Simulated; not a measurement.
The relaxed structure here is a generated cell of WS2: the first start was made by placing the elements on the sites of a structure type, and the end was not matched to a known phase here, so it may be hypothetical. Known forms of WS2 include space group No. 194.

One stationary structure of WS2. Space group Pnnm (No. 58), AFLOW prototype AB2_oP6_58_a_g (as in Fe2C). Level of theory: PBEsol (plane waves to 420 eV, PAW, scalar-relativistic).

```cif
data_S4W2
_chemical_formula_sum 'W2 S4'
_space_group_name_H-M_alt 'P 1'
_space_group_IT_number 1
_cell_length_a 5.25231
_cell_length_b 5.97392
_cell_length_c 3.11137
_cell_angle_alpha 90.000
_cell_angle_beta 90.000
_cell_angle_gamma 90.000
loop_
_space_group_symop_operation_xyz
  'x, y, z'
loop_
_atom_site_label
_atom_site_type_symbol
_atom_site_fract_x
_atom_site_fract_y
_atom_site_fract_z
_atom_site_occupancy
W1 W 0.50000 0.50000 0.50000 1
W2 W 0.00000 0.00000 0.00000 1
S1 S 0.69575 0.85733 0.50000 1
S2 S 0.19575 0.64267 0.00000 1
S3 S 0.80425 0.35733 0.00000 1
S4 S 0.30425 0.14267 0.50000 1
```

```json
{
  "volume_per_atom": "16.27 Å³",
  "density": "8.44 g/cm³",
  "band_gap": "no gap (metallic)",
  "Density of states at the Fermi level": "about 0.32 states/eV/atom (0.05 eV Fermi–Dirac broadening, 9×8×15 k-mesh)",
  "shortest_distances": "S–W 2.37 Å; S–S 2.67 Å; W–W 3.11 Å",
  "k-mesh": "9×8×15"
}
```

Band energies at high-symmetry points (eV from the Fermi level; labels of this space group; no spin-orbit coupling), from −5 eV up to 2.7 eV:

```
point                                                                                     energies
-----  -------------------------------------------------------------------------------------------
Γ                  -4.24 -4.23 -3.48 -3.43 -2.48 -1.85 -1.45 -0.48 -0.40 -0.33 0.01 0.12 0.50 0.82
X      -4.82 -4.82 -4.72 -4.72 -3.63 -3.63 -1.93 -1.93 -1.46 -1.46 -1.38 -1.38 1.61 1.61 1.82 1.82
S      -4.80 -4.80 -3.75 -3.75 -3.58 -3.58 -2.91 -2.91 -2.08 -2.08 -0.60 -0.60 0.36 0.36 2.40 2.40
Y                  -4.69 -4.69 -3.38 -3.38 -1.85 -1.85 -1.81 -1.81 -1.07 -1.07 1.52 1.52 1.73 1.73
Z                                        -4.63 -4.63 -4.51 -4.51 -2.29 -2.29 -0.18 -0.18 1.84 1.84
U                                      -4.88 -4.88 -3.79 -3.79 -1.23 -1.23 -0.30 -0.30 -0.14 -0.14
R                            -4.86 -4.86 -4.86 -4.86 -2.99 -2.99 -2.07 -2.07 -0.46 -0.46 0.87 0.87
T                            -4.50 -4.50 -4.29 -4.29 -2.93 -2.93 -2.91 -2.91 -1.65 -1.65 1.63 1.63
```

No spin polarisation in the result.

The run could not lose the symmetry of its start, so the end can be a saddle point.
